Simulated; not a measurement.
A scan (energy against volume; even scaling of the relaxed cell, symmetry kept) gave these values. Level of theory: r2SCAN+rVV10 (plane waves to 500 eV, PAW, scalar-relativistic).

The bulk modulus at fixed cell shape B₀ (third-order Birch-Murnaghan fit) is 71.5 GPa and the pressure derivative B₀′ (fit) comes out as 4.2. The equilibrium volume of the fit is 18.63 Å³/atom.

Of these crystals, all scanned alike, which one is it?
A) MoS₂ (space group P-6m2)
B) hypothetical PtSe₂ (2H-MoS2 type, space group P6_3/mmc)
C) hypothetical Ta₂N (anti-CdI2 type)
D) SnSe (GeS type, space group Pnma)

A, MoS₂ (space group P-6m2). The others have, for the bulk modulus at fixed cell shape: Ta2N 297 GPa, PtSe2 48.4 GPa, SnSe 32.0 GPa

All were relaxed with their symmetry unable to fall. MoS2 is run without spin polarisation. PtSe2 is run without spin polarisation. PtSe2 was placed on the 2H-MoS2 prototype; in this space group it isn't among the measured cells at hand, so it is a hypothetical phase, unless it forms under other conditions; the measured ambient cells at hand have space group No. 164. Spin-orbit coupling is left out. Ta2N is run without spin polarisation. Ta2N was placed on the CdI2 prototype; in this space group it isn't among the measured cells at hand, so it is a hypothetical phase, unless it forms under other conditions. This structure of MoS2 comes from the Materials Project and wasn't matched to a measured cell, so whether it has been observed is unchecked; the measured ambient cells at hand have space group No. 194. With the shape held, the modulus is that of even scaling; a crystal free to change shape is softer.

(Under strain, the slope of the energy per volume gives the stress and its curvature an elastic modulus.)
